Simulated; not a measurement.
A run. Input:

Input:
```yaml
crystal:
  lattice:
    - [3.1606148123, 0.0, 0.0]
    - [0.0, 3.1606148123, 0.0]
    - [0.0, 0.0, 3.1606148123]
  atoms:
    - { symbol: In, position: [0.0, 0.0, 0.0] }
    - { symbol: Rh, position: [0.5, 0.5, 0.5] }
kpoints:
  mp_grid: { grid: [13, 13, 13] }
  band_path:
    path:
      - [[0.0, 0.0, 0.0], [0.0, 0.5, 0.0], [0.5, 0.5, 0.0], [0.0, 0.0, 0.0], [0.5, 0.5, 0.5], [0.0, 0.5, 0.0]]  # Γ-X-M-Γ-R-X
      - [[0.5, 0.5, 0.5], [0.5, 0.5, 0.0]]  # R-M
    npoints: 18
basis: { xc_grid: 2 }
hamiltonian:
  xc: lda
  pseudopotentials: { kind: paw }
scf:
  n_extra_bands: 8
  convergence: { dr2_threshold: 0.0000000001 }
  occupations: { method: gaussian, width: 0.1 }
checkpoint: { write: metal.run }
output:
  forces: true
  stress: true
  eigenvalues: true
  cutoff_correction: 700 eV
  dos:
    e_range: [-15.0, 12.0]
    de: 0.05
    nscf_kmesh: { grid: [20, 20, 20] }
    projected: { site_lists: { cell: [In, Rh] } }
```

Output (shortened):

```
Pseudopotential: In, paw, valence charge 13
Pseudopotential: Rh, paw, valence charge 17
Functional definition: SPW92
Crystal: 2 atoms, lattice volume = 31.573 Å³
Basis set: ecut = 420 eV, 619 PW (Γ), exchange–correlation on 48×48×48 points (8 copies of the dense FFT grid, shifted against one another)
Bands: 23, of which v1, the nominal top of the filled ones, is band 15 counted from 1 (14 counted from 0)
Symmetry: 48 space group operations
Space group: Pm-3m (ITA 221), of the structure as read, at distance tolerance 3.2e-5 Å
k-points: 84 of 2197
SCF iter   1: F=—  HF=-11736.714072 eV  |F-HF|=—  |Δ(HF+E_count)|=         —  Δρ=1.39e-2  dr2=6.07e-2  ethr=1.77e-3  ⟨swp⟩=5.6  Hψ=8768  notcnv=0  defer=20
preconditioner: auto → none
SCF iter   2: F=—  HF=-11736.705039 eV  |F-HF|=—  |Δ(HF+E_count)|=   9.03e-3  Δρ=7.88e-3  dr2=2.45e-2  ethr=2.02e-4  ⟨swp⟩=1.1  Hψ=2609  notcnv=0  defer=29
SCF iter   3: F=—  HF=-11736.699713 eV  |F-HF|=—  |Δ(HF+E_count)|=   5.33e-3  Δρ=1.64e-3  dr2=4.98e-4  ethr=8.18e-5  ⟨swp⟩=1.7  Hψ=1883  notcnv=0  defer=29
SCF iter   4: F=—  HF=-11736.699493 eV  |F-HF|=—  |Δ(HF+E_count)|=   2.21e-4  Δρ=3.71e-4  dr2=3.22e-5  ethr=1.66e-6  ⟨swp⟩=2.0  Hψ=2282  notcnv=0  defer=29
SCF iter   5: F=—  HF=-11736.699493 eV  |F-HF|=—  |Δ(HF+E_count)|=   4.88e-7  Δρ=9.11e-5  dr2=1.12e-6  ethr=1.07e-7  ⟨swp⟩=2.1  Hψ=2249  notcnv=0  defer=29
SCF iter   6: F=—  HF=-11736.699493 eV  |F-HF|=—  |Δ(HF+E_count)|=   6.58e-7  Δρ=8.82e-6  dr2=1.01e-8  ethr=3.73e-9  ⟨swp⟩=2.7  Hψ=3158  notcnv=0  defer=29
SCF iter   7: F=—  HF=-11736.699493 eV  |F-HF|=—  |Δ(HF+E_count)|=   3.24e-9  Δρ=9.66e-7  dr2=1.39e-10  ethr=3.37e-11  ⟨swp⟩=2.2  Hψ=2580  notcnv=0  defer=29
SCF iter   8: F=-11736.699493 eV  HF=-11736.699493 eV  |F-HF|=5.46e-12  |Δ(HF+E_count)|=  5.46e-11  Δρ=1.69e-7  dr2=3.87e-12  ethr=1.00e-12  ⟨swp⟩=8.2  Hψ=7993  notcnv=0
SCF 1 converged in 8 iterations: F = -11736.699493 eV  dr2 = 3.87e-12
NSCF: frozen V_eff on 110 k-points
NSCF: frozen V_eff on 286 k-points
SCF converged after 8 iterations
Free energy (F): -11736.699493 eV
Harris-Foulkes:  -11736.699493 eV  (|F-HF|=5.46e-12)
Internal energy: -11736.691571 eV  (E = F + TS)
E sigma→0 (E₀):  -11736.695532 eV
Entropy (-TS):   -0.007922 eV (-3.961 meV/atom)
Estimated correction to a cutoff of 700 eV: -0.003630 eV
Fermi energy:    18.646256 eV
--- Per-component energies (eV) ---
  E_band       = -62.141530
  E_kinetic    = 825.430714
  E_local      = -2564.416780  (includes V_loc(G=0)·N_el)
  E_nonlocal   = 734.173716
  E_hartree    = 953.836382
  E_xc         = -436.082021
  E_vxc        = -381.896937  (∫ρ·V_xc dr)
  E_paw        = -7482.900988  (= ΣΔE_a)
  E_vpaw       = -583.105862  (= ΣTr[D̂ρ^β])
  E_aug_tail   = 0.000777  (compensation charges beyond the density's cutoff)
  E_ewald      = -3767.640389
  E_core_change = 0.907019  (= ΣΔE_core)
  E_smearing   = -0.007922  (= −TS)
  E_closure    =  0.000000  (closes the sum)
  Σ components = -11736.699493   (vs F -11736.699493, Δ=0.00e0)
  [band-id]    e_kinetic+e_local+e_nonlocal+2·e_hartree+e_vxc+e_vpaw+e_augmentation_tail = -62.141609   (vs E_band -62.141530, Δ=-7.85e-5)
--- Forces (eV/Å), atoms counted from 1 ---
  atom   1  In     0.00000000     0.00000000     0.00000000
  atom   2  Rh     0.00000000     0.00000000     0.00000000
  max |Σ_I F_I| component: 0.0 eV/Å
--- Stress (GPa, compression-positive) ---
       -0.000021       0.000000       0.000000
        0.000000      -0.000021       0.000000
        0.000000       0.000000      -0.000021
  P = ⅓ Tr σ =  0.0000 GPa ( 0.000 kbar)
--- Band table (eV; the first three rows and the last of 84) ---
  k-point 0: bands = ["-59.4739", "-27.4551", "-27.4551", "-27.4551", "3.5889", "3.5889", "4.1475", "4.1475", "4.1475", "7.8307", "15.0836", "15.0836", "17.3604", "17.3604", "17.3604", "23.2201", "23.2201", "23.2201", "29.9039", "30.7553", "30.7553", "34.6801", "34.6801"]
  k-point 1: bands = ["-59.4737", "-27.4597", "-27.4548", "-27.4548", "3.5942", "3.6163", "4.1399", "4.1399", "4.1504", "7.9354", "15.0811", "15.0997", "17.2406", "17.2406", "17.3525", "22.6181", "23.4676", "23.4676", "30.1532", "30.6341", "31.2545", "34.6349", "34.7699"]
  k-point 2: bands = ["-59.4729", "-27.4722", "-27.4540", "-27.4540", "3.6091", "3.6923", "4.1189", "4.1189", "4.1583", "8.2483", "15.0740", "15.1121", "16.9424", "16.9424", "17.3306", "21.3405", "24.1493", "24.1493", "30.1970", "30.3136", "32.9695", "34.5341", "34.9429"]
  k-point 83: bands = ["-59.4609", "-27.5172", "-27.5172", "-27.5172", "3.7940", "3.8014", "3.8014", "4.4344", "4.4344", "13.5077", "13.6683", "13.6683", "18.0637", "18.0637", "19.0502", "22.0687", "22.8974", "22.8974", "24.7855", "24.7855", "25.0325", "26.2568", "43.4823"]
```

Cost: about 14 core-seconds (a rough figure) on shared cores.

The workflow started from a Materials Project entry (that database holds measured and hypothetical structures alike); the Crystallography Open Database files this formula in space group No. 221, but the cells were not matched. Its standing as an ambient phase is unchecked. The LDA relaxation kept the symmetry of its start. A separate LDA elastic run (27×27×27 k-mesh, Fermi–Dirac smearing of 0.1 eV) finds the phase marginally unstable to shear, with C11 = 185 GPa just below C12 = 192 GPa; a metal's shear constants are sensitive to mesh and smearing, so this is not firm. The run is not spin-polarised. Scalar-relativistic: spin–orbit coupling is off unless named, which matters more the heavier the elements.

Potentials: the later of the program's two PAW sets.

The program is a plane-wave DFT code.
